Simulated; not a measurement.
CdGaInO$_{4}$:
```
CELL_PARAMETERS angstrom
      3.40089     0.00000     0.00000
     -1.70044     2.94526     0.00000
      0.00000     0.00000    41.00000
ATOMIC_POSITIONS crystal
  O  0.00000 0.00000 0.59171
  Ga 0.33333 0.66667 0.41945
  O  0.33333 0.66667 0.46487
  Cd 0.66667 0.33333 0.57774
  O  0.66667 0.33333 0.51719
  In 0.00000 0.00000 0.49497
  O  0.00000 0.00000 0.40829
```
Free-standing layer in the xy plane with vacuum along z and no interaction between images.

Relaxed with PBE.

Question: Decompose the optical modes at Γ and say which are infrared and Raman allowed.

Answer: Point group 3m: 6A1 + 6E. Infrared: A1, E. Raman: A1, E.

Question: Assign frequencies (DFPT, PBE in a plane-wave PAW code).

Answer: E 30, E 70, A1 77, A1 182, A1 237, E 258, E 360, A1 360, E 378, A1 407, E 521, A1 637 cm⁻¹.

Space group P3m1 (InGaZnO4 single slab-type). The layer was typed in or built on a layer type; whether it exists free-standing was not checked. Symmetry was held in the PBE relaxation; its stability against distortions is not shown here. As this level gives no gap, phonon frequencies hold no LO–TO term and depend on the k-mesh and smearing (Fermi–Dirac, 0.1 eV here).

Potentials: the later of the program's two PAW sets.
